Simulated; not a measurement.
A plane-wave DFT run (scalar-relativistic PAW potentials unless the input names others): input and command.

```yaml
crystal:
  lattice:
    - [3.1217042956, 0.0, 0.0]
    - [0.0, 3.1217042956, 0.0]
    - [0.0, 0.0, 3.715984184]
  atoms:
    - { symbol: V, position: [0.5, 0.5, 0.5], spin: 1.17 }
    - { symbol: Sn, position: [0.0, 0.0, 0.0] }
basis:
  ecutwfc: 420
kpoints:
  mp_grid: { grid: [1, 1, 1] }
hamiltonian:
  xc: pbe
scf:
  occupations: { method: gaussian, width: 0.1 }
  max_iter: 75
output:
  forces: true
  eigenvalues: true
  stress: true
magnetization:
  spin_polarized: true
```

```bash
dft run input.yaml --threads 1 --pin off --max-ram 2560MiB --backend cpu --events-out ev --progress --plain --runs-dir out
```

Abridged log:
```
Basis set: ecut = 420 eV, 701 PW (Γ), exchange–correlation on 48×48×50 points (8 copies of the dense FFT grid, shifted against one another)
Bands: 19, of which v1, the nominal top of the filled ones, is band 14 counted from 1 (13 counted from 0)
Symmetry: 16 space group operations
k-points: 1
SCF iter   1: F=—  HF=-8931.635318 eV  |F-HF|=—  |Δ(HF+E_count)|=         —  Δρ=5.30e-2 (↑4.56e-2 ↓5.30e-2) dr2=3.88e0  dr2_m=8.95e-2  M=1.000 μB ∫|m|=1.080 μB  β_m=0.30  ethr=3.10e-3  ⟨swp⟩=5.0  Hψ=156  notcnv=0
Mixer restart at iter 1: flushing history
SCF iter   2: F=—  HF=-8932.522820 eV  |F-HF|=—  |Δ(HF+E_count)|=   8.88e-1  Δρ=4.10e-2 (↑3.55e-2 ↓4.10e-2) dr2=2.69e0  dr2_m=4.69e-2  M=1.000 μB ∫|m|=1.083 μB  β_m=0.58  ethr=3.10e-3  ⟨swp⟩=2.0  Hψ=63  notcnv=0  defer=1
SCF iter   3: F=—  HF=-8932.754710 eV  |F-HF|=—  |Δ(HF+E_count)|=   2.32e-1  Δρ=8.43e-3 (↑8.43e-3 ↓5.85e-3) dr2=5.72e-2  dr2_m=1.04e-3  M=1.000 μB ∫|m|=1.089 μB  β_m=0.68  ethr=3.10e-3  ⟨swp⟩=3.0  Hψ=77  notcnv=0  defer=1
SCF iter   4: F=—  HF=-8932.793854 eV  |F-HF|=—  |Δ(HF+E_count)|=   3.91e-2  Δρ=6.57e-3 (↑6.57e-3 ↓5.80e-3) dr2=5.21e-2  dr2_m=1.31e-4  M=1.000 μB ∫|m|=1.094 μB  β_m=0.55  ethr=2.12e-4  ⟨swp⟩=2.0  Hψ=89  notcnv=0  defer=1
SCF iter   5: F=—  HF=-8932.781889 eV  |F-HF|=—  |Δ(HF+E_count)|=   1.20e-2  Δρ=1.47e-3 (↑1.47e-3 ↓1.13e-3) dr2=2.30e-3  dr2_m=2.12e-5  M=1.000 μB ∫|m|=1.093 μB  β_m=0.60  ethr=1.93e-4  ⟨swp⟩=2.0  Hψ=73  notcnv=0  defer=1
SCF iter   6: F=—  HF=-8932.783532 eV  |F-HF|=—  |Δ(HF+E_count)|=   1.64e-3  Δρ=2.58e-4 (↑2.58e-4 ↓2.22e-4) dr2=6.71e-5  dr2_m=1.07e-6  M=1.000 μB ∫|m|=1.094 μB  β_m=0.62  ethr=8.54e-6  ⟨swp⟩=2.0  Hψ=50  notcnv=0  defer=1
SCF iter   7: F=—  HF=-8932.783559 eV  |F-HF|=—  |Δ(HF+E_count)|=   2.71e-5  Δρ=8.98e-5 (↑8.98e-5 ↓8.03e-5) dr2=9.62e-6  dr2_m=1.08e-7  M=1.000 μB ∫|m|=1.095 μB  β_m=0.67  ethr=2.49e-7  ⟨swp⟩=2.0  Hψ=56  notcnv=0  defer=1
SCF iter   8: F=—  HF=-8932.783561 eV  |F-HF|=—  |Δ(HF+E_count)|=   2.10e-6  Δρ=9.73e-6 (↑8.70e-6 ↓9.73e-6) dr2=2.52e-8  dr2_m=1.17e-8  M=1.000 μB ∫|m|=1.095 μB  β_m=0.79  ethr=3.56e-8  ⟨swp⟩=2.0  Hψ=46  notcnv=0  defer=1
   ...
SCF iter   2: F=—  HF=-8932.837331 eV  |F-HF|=—  |Δ(HF+E_count)|=   5.38e-2  Δρ=2.42e-3 (↑1.49e-3 ↓2.42e-3) dr2=1.83e-3  dr2_m=3.96e-4  M=1.000 μB ∫|m|=1.117 μB  ethr=3.70e-6  ⟨swp⟩=1.0  Hψ=225  notcnv=0
SCF iter   3: F=—  HF=-8932.837717 eV  |F-HF|=—  |Δ(HF+E_count)|=   3.87e-4  Δρ=4.62e-4 (↑4.62e-4 ↓3.50e-4) dr2=1.87e-4  dr2_m=6.97e-6  M=1.000 μB ∫|m|=1.120 μB  ethr=3.70e-6  ⟨swp⟩=1.0  Hψ=111  notcnv=0
SCF iter   4: F=—  HF=-8932.837683 eV  |F-HF|=—  |Δ(HF+E_count)|=   3.40e-5  Δρ=7.58e-5 (↑7.58e-5 ↓4.79e-5) dr2=3.16e-6  dr2_m=1.89e-7  M=1.000 μB ∫|m|=1.121 μB  ethr=8.62e-7  ⟨swp⟩=1.0  Hψ=101  notcnv=0
SCF iter   5: F=—  HF=-8932.837682 eV  |F-HF|=—  |Δ(HF+E_count)|=   6.75e-7  Δρ=1.82e-5 (↑1.77e-5 ↓1.82e-5) dr2=4.63e-7  dr2_m=2.70e-9  M=1.000 μB ∫|m|=1.121 μB  ethr=1.64e-8  ⟨swp⟩=1.0  Hψ=99  notcnv=0
SCF iter   6: F=-8932.837682 eV  HF=-8932.837682 eV  |F-HF|=1.94e-8  |Δ(HF+E_count)|=   1.23e-7  Δρ=4.73e-6 (↑4.73e-6 ↓3.65e-6) dr2=2.30e-8  dr2_m=6.03e-10  M=1.000 μB ∫|m|=1.121 μB  ethr=3.70e-10  ⟨swp⟩=1.0  Hψ=91  notcnv=0
SCF iter   7: F=-8932.837682 eV  HF=-8932.837682 eV  |F-HF|=1.98e-8  |Δ(HF+E_count)|=  3.82e-11  Δρ=4.78e-6 (↑4.78e-6 ↓3.65e-6) dr2=2.33e-8  dr2_m=6.01e-10  M=1.000 μB ∫|m|=1.121 μB  ethr=8.51e-11  ⟨swp⟩=1.5  Hψ=116  notcnv=0
SCF 2 converged in 7 iterations: F = -8932.837682 eV  dr2 = 2.33e-8
Initial wavefunctions: those read from a saved state, or passed on in memory by an earlier step or the calling program
SCF iter   1: F=—  HF=-8932.837682 eV  |F-HF|=—  |Δ(HF+E_count)|=         —  Δρ=4.78e-6 (↑4.78e-6 ↓3.64e-6) dr2=2.32e-8  dr2_m=6.03e-10  M=1.000 μB ∫|m|=1.121 μB  β_m=0.30  ethr=8.63e-11  ⟨swp⟩=1.0  Hψ=168  notcnv=0
SCF iter   2: F=-8932.837682 eV  HF=-8932.837682 eV  |F-HF|=9.28e-10  |Δ(HF+E_count)|=   5.54e-9  Δρ=1.61e-6 (↑1.61e-6 ↓1.53e-6) dr2=1.99e-9  dr2_m=2.58e-10  M=1.000 μB ∫|m|=1.121 μB  ethr=8.61e-11  ⟨swp⟩=3.5  Hψ=108  notcnv=0
SCF 3 converged in 2 iterations: F = -8932.837682 eV  dr2 = 1.99e-9
SCF converged after 2 iterations
Magnetization: 1.0000 μB (14.0000 up, 13.0000 down)
Absolute magnetization: 1.1155 μB (∫|ρ↑−ρ↓|, with the PAW one-centre terms)
Spin contamination: 0.0044 ħ² per cell (⟨S²⟩ above its minimum at these occupations)
Per-site moments (μB) at R_I (Å): [(0.96665332, 1.19016461), (-0.00498196, 1.19016461)]
Free energy (F): -8932.837682 eV
Harris-Foulkes:  -8932.837682 eV  (|F-HF|=9.28e-10)
Internal energy: -8932.837361 eV  (E = F + TS)
E sigma→0 (E₀):  -8932.837521 eV
Entropy (-TS):   -0.000322 eV (-0.161 meV/atom)
Fermi energy:    16.936139 eV
--- Forces (eV/Å), atoms counted from 1 ---
  atom   1  V      0.00000000     0.00000000     0.00000000
  atom   2  Sn     0.00000000     0.00000000     0.00000000
--- Stress (GPa, compression-positive) ---
      -66.208037       4.876870       0.000000
        4.876870     -66.208037       0.000000
        0.000000       0.000000     126.163338
  P = ⅓ Tr σ = -2.0842 GPa (-20.842 kbar)
```

**Question.** Find the fault.

**Answer.** The fault is one k-point for a small cell (kpoints.mp_grid.grid: [18, 18, 16] → [1, 1, 1], the first being the value of the sound run). Setting it back cures it. The run converged all the same, with an energy at zero smearing 1.6 eV/atom above the reference's, pressure -2.08 GPa, largest force 0.000 eV/Å, gap on the mesh 0.45 eV, so convergence alone doesn't show that an input is right. A reference run on usual settings, whose relaxation ended at this geometry, converged, and the end of its own relaxation has pressure 0.01 GPa, largest force 0.000 eV/Å, no gap on the mesh.

The run took 2.4 s on 1 thread of AMD EPYC 7R43 64-Core Processor (Zen 3) (shared host), peak memory 0.34 GiB.